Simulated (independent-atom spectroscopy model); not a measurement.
Model calculation of the refractive index n = 1 − δ + i β from Henke atomic scattering factors, independent atoms; the tables cover 30 eV to 30 keV.

The intended calculation: NdSi₂Cu₂, density 6.659 g/cm³, photon energy 17479.3 eV.

**Question.** This was typed. What does the program do?

```yaml
formula: NdSi2Cu2
density: 6659   # g/cm3
photon_energy: 17479.3   # eV
```

**Answer.** It runs and returns δ = 4.056e-03, β = 1.613e-04. The density was typed in kg/m³, 1000 times too large, and δ and β scale with it. The sound input gives δ = 4.056e-06 and β = 1.613e-07.
